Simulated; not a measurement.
Here is the system:

CrIr₃:
```cif
data_CrIr3
_chemical_formula_sum 'Cr1 Ir3'
_space_group_name_H-M_alt 'P 1'
_space_group_IT_number 1
_cell_length_a 3.80602
_cell_length_b 3.80602
_cell_length_c 3.80602
_cell_angle_alpha 90.000
_cell_angle_beta 90.000
_cell_angle_gamma 90.000
loop_
_space_group_symop_operation_xyz
  'x, y, z'
loop_
_atom_site_label
_atom_site_type_symbol
_atom_site_fract_x
_atom_site_fract_y
_atom_site_fract_z
_atom_site_occupancy
Cr1 Cr 0.00000 0.00000 0.00000 1
Ir1 Ir 0.00000 0.50000 0.50000 1
Ir2 Ir 0.50000 0.00000 0.50000 1
Ir3 Ir 0.50000 0.50000 0.00000 1
```
The run is spin-polarised.

This is the r²SCAN-relaxed structure.

**Question.** All from DFT-r²SCAN with PAW potentials, unless another level is named. Predict the magnetic order.

**Answer.** ferrimagnetic.

**Question.** What about the Bader charges?

**Answer.** Cr +1.14, Ir -0.38 e.

Space group Pm-3m (Cu3Au type). The workflow started from a Materials Project entry (that database holds measured and hypothetical structures alike); the Crystallography Open Database copy checked does not list it. With Cr and Ir taken as one species the cell has the higher symmetry Fm-3m, so it may be an ordered model of a mixed-site phase. Whether it is the stable phase at ambient conditions was not checked. The r²SCAN relaxation kept the symmetry of its start, as lowered by the spin order; its stability against distortions is not shown here. Magnetic state: ferrimagnetic, chosen from 4 collinear starts compared on coarse meshes (ties went to the first, and starts can fall back to one state), not a proven ground state. Other orbital occupations within this spin state were not tried. For itinerant 3d metals, meta-GGAs of the SCAN family and hybrids are commonly reported to give too large moments. Spin–orbit coupling is left out wherever it is not named.

Potentials: the later of the program's two PAW sets.
